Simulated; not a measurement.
An input (plane waves, PAW) for ThAs (WC-type structure) that has something wrong with it:

```yaml
crystal:
  lattice:
    - [3.984112478168, 0.0, 0.0]
    - [-1.992056239084, 3.450342617628, 0.0]
    - [0.0, 0.0, 3.8528349723]
  atoms:
    - { symbol: Th, position: [-3.700743415525e-17, 0.0, 0.0] }
    - { symbol: As, position: [0.6666666666667, 0.3333333333333, 0.5] }
basis:
  ecutwfc: 420
  ecutrho_ratio: 4
kpoints:
  mp_grid: { grid: [1, 1, 1] }
hamiltonian:
  xc: pbesol
scf:
  occupations: { method: gaussian, width: 0.05 }
  max_iter: 80
output:
  forces: true
  stress: true
```

Launched as:
```sh
dft run input.yaml --threads 4 --pin off --max-ram 4096MiB --backend cpu --events-out ev --progress --plain --runs-dir out
```

**Question.** What is wrong with it?

**Answer.** One k-point for a small cell. Against the sound input: kpoints.mp_grid.grid: [10, 10, 8] → [1, 1, 1] (the cap on iterations is only a precaution).

What the program printed:

```
SCF iter   1: F=—  HF=-17866.967594 eV  |F-HF|=—  |Δ(HF+E_count)|=         —  Δρ=5.47e-2  dr2=2.66e0
SCF iter   2: F=—  HF=-17866.596632 eV  |F-HF|=—  |Δ(HF+E_count)|=   3.71e-1  Δρ=2.85e-2  dr2=8.41e-1
SCF iter   3: F=—  HF=-17866.386139 eV  |F-HF|=—  |Δ(HF+E_count)|=   2.10e-1  Δρ=1.32e-2  dr2=7.87e-2
SCF iter   4: F=—  HF=-17866.393132 eV  |F-HF|=—  |Δ(HF+E_count)|=   6.99e-3  Δρ=2.23e-3  dr2=2.72e-3
SCF iter   5: F=—  HF=-17866.393983 eV  |F-HF|=—  |Δ(HF+E_count)|=   8.51e-4  Δρ=4.83e-4  dr2=1.05e-4
SCF iter   6: F=—  HF=-17866.394122 eV  |F-HF|=—  |Δ(HF+E_count)|=   1.39e-4  Δρ=1.19e-4  dr2=1.04e-5
SCF iter   7: F=—  HF=-17866.394124 eV  |F-HF|=—  |Δ(HF+E_count)|=   1.63e-6  Δρ=5.11e-5  dr2=1.13e-6
SCF iter   8: F=-17866.394125 eV  HF=-17866.394125 eV  |F-HF|=3.55e-8  |Δ(HF+E_count)|=   7.40e-7  Δρ=8.97e-6  dr2=8.70e-8
```

```
SCF 1 converged in 8 iterations: F = -17866.394125 eV  dr2 = 8.70e-8
SCF converged after 8 iterations
Free energy (F): -17866.394125 eV
E sigma→0 (E₀):  -17866.380020 eV
Entropy (-TS):   -0.028209 eV (-14.105 meV/atom)
Fermi energy:    12.875440 eV
--- Forces (eV/Å), atoms counted from 1 ---
  atom   1  Th     0.00000000     0.00000000     0.00000000
  atom   2  As     0.00000000     0.00000000     0.00000000
--- Stress (GPa, compression-positive) ---
       21.658419       0.000000       0.000000
        0.000000      21.658419       0.000000
        0.000000       0.000000     -29.397400
  P = ⅓ Tr σ = 4.6398 GPa (46.398 kbar)
```

The run converged all the same, so nothing but a comparison shows the fault. Its energy lies 2510 meV/atom from the sound one. It ran for 0.4 s on 4 threads of Arm Neoverse V1, with other jobs on the host, peak memory 0.3 GiB. The run before the change (PBEsol, 420 eV, 10×10×8 mesh) gave:

| run | P (GPa) | gap on the mesh (eV) | cell moment (μB) | largest force component (eV/Å) |
| --- | --- | --- | --- | --- |
| sound | 0.0 | metal | – | 0.000 |
| spoiled | 4.6 | metal | – | 0.000 |

The start was a prototype's sites filled with these elements. The Crystallography Open Database lists the compound in space group Fm-3m (rock salt), so this is a trial structure.

Of that run: The cell is a metal with an odd number of electrons, and spin polarisation wasn't tried.
